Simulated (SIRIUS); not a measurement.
# Worked estimates from a calculation on InP (F-43m, 2 atoms in the cell; from Materials Project mp-20351)

```
CELL_PARAMETERS angstrom
      0.00000     2.95198     2.95198
      2.95198     0.00000     2.95198
      2.95198     2.95198     0.00000
ATOMIC_POSITIONS crystal
  In 0.00000 0.00000 0.00000
  P  0.25000 0.25000 0.25000
```

Method: PBE, PseudoDojo 0.5 standard norm-conserving PBE (tails mended) pseudopotentials (plane waves; SIRIUS).

Main settings: parameters.ngridk = 5 5 5; parameters.xc_functionals = [XC_GGA_X_PBE, XC_GGA_C_PBE]; parameters.gk_cutoff = 8.367 1/bohr; parameters.pw_cutoff = 16.734 1/bohr; parameters.smearing = gaussian; parameters.smearing_width = 0.000734986 Ha; potentials = PseudoDojo 0.5 standard norm-conserving PBE (tails mended) pseudopotentials; parameters.electronic_structure_method = pseudopotential.

The structure comes from a collection of computed structures, made at another level of theory; the collection holds predicted forms beside known ones.

The cell holds 347.2 bohr³ and the plane-wave cutoff is 70.0 Ry.

### Question
How many plane waves does a k-point need, and how does the count grow with the cutoff?

### Answer
In Rydberg units |k + G|² ≤ E, a sphere of radius √70.0 = 8.367 bohr⁻¹. Each G takes (2π)³/V of reciprocal space, so N = V E^(3/2)/(6π²) = 347.2 × 585.7/59.218 = 3434. The program's largest count at a k-point is 3479; single k-points scatter about the estimate. The count grows as E^(3/2): 20 % more cutoff means 31 % more plane waves.

The cell was also run at V = 50.933 Å³ (F = -1997.12091 eV, P = 2.57 GPa) and V = 51.962 Å³ (F = -1997.13300 eV, P = 1.20 GPa), scaled uniformly; the base has V = 51.448 Å³, P = 1.87 GPa and F₀ = -1997.12805 eV.

### Question
Check the pressure against the energies, and estimate the bulk modulus and the volume of zero pressure.

### Answer
P = −dF/dV ≈ −(-0.01209 eV)/(1.029 Å³) = 0.01175 eV/Å³; times 160.218 GPa per eV/Å³ this is 1.88 GPa, against 1.87 GPa from the stress tensor. B = −V dP/dV ≈ −51.448 × (-1.37 GPa)/(1.029 Å³) = 68 GPa at this volume. The curvature of the energies, B = V (F₊ + F₋ − 2F₀)/(ΔV/2)², gives 68 GPa. To first order the pressure vanishes at V0 ≈ V(1 + P/B) = 52.85 Å³, so all lengths change by about 0.90 %. Shape and fractional positions were held, which usually makes B too large where they are free.

A band-structure run on this density gave a gap of 0.59 eV along the path. From the bottom of the conduction band at Γ toward X, the level moves away from the edge by 0.2531 eV at Δk = 0.0665 Å⁻¹ and by 0.6684 eV at Δk = 0.1330 Å⁻¹. From the top of the valence band at Γ toward X, the level moves away from the edge by 0.0373 eV at Δk = 0.0665 Å⁻¹ and by 0.1431 eV at Δk = 0.1330 Å⁻¹.

### Question
Estimate the effective masses, and the wavelength of a photon at the gap.

### Answer
For a parabola ΔE = ħ²Δk²/(2m*), with ħ²/(2mₑ) = 3.810 eV Å², so m*/mₑ = 3.810 Δk²/ΔE. At the bottom of the conduction band: 3.810 × 0.0665²/0.2531 = 0.07 from the nearer point and 0.10 from the farther. At the top of the valence band: 3.810 × 0.0665²/0.0373 = 0.45 from the nearer point and 0.47 from the farther. Where the two differ the band is not parabolic over this range, and the mass at the edge lies beyond the nearer value. These are masses along one direction, for the outermost band, at this level of theory and without spin-orbit coupling. The gap corresponds to λ = 1239.8 nm eV/0.59 eV = 2101 nm; semi-local functionals usually give gaps below the measured ones.

“Tails mended”: in these copies of the files the far tail of each local potential was reset to the Coulomb form.
